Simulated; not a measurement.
KAgF₄ in space group I4/mcm (No. 140; K on 4a, Ag on 4d, F on 16l) at seven volumes, plane-wave PAW LDA, shape and atoms relaxed at each. One row is withheld.

```tsv
V (Å³/atom)	P (GPa)	gap on the k-mesh (eV)
13.674	4.62	1.69
14.124	2.73	1.73
14.575	1.27	1.78
15.026	-0.01	1.81
15.477	?	?
15.927	-1.77	1.87
16.378	-2.37	1.89
```

Fit the shown pressures and predict the withheld one.

P = (3/2)B₀(x^(7/2) − x^(5/2))[1 + (3/4)(B′ − 4)(x − 1)] with x = (V₀/V)^(2/3). Least squares on the six rows gives V₀ = 15.030 Å³/atom, B₀ = 36.4 GPa, B′ = 6.28. At V = 15.477, x = 0.9807 and P = -0.97 GPa. The run itself gave -0.98 GPa.

Do the same for the gap.

A parabola in y = ln(V/V₀) gives E_g = 1.81 + (1.1)y + (-2)y² eV; at y = 0.0293 that is 1.84 eV. The run gave 1.84 eV.

The workflow started from a Materials Project entry (that database holds measured and hypothetical structures alike); the Crystallography Open Database files this formula in space group No. 140, but the cells were not matched. Whether it is the stable phase at ambient conditions was not checked. The LDA relaxation kept the symmetry of its start; of distortions, only those at the zone centre were tested. The run is not spin-polarised. Scalar-relativistic: spin–orbit coupling is off unless named, which matters more the heavier the elements.

Potentials: the later of the program's two PAW sets.
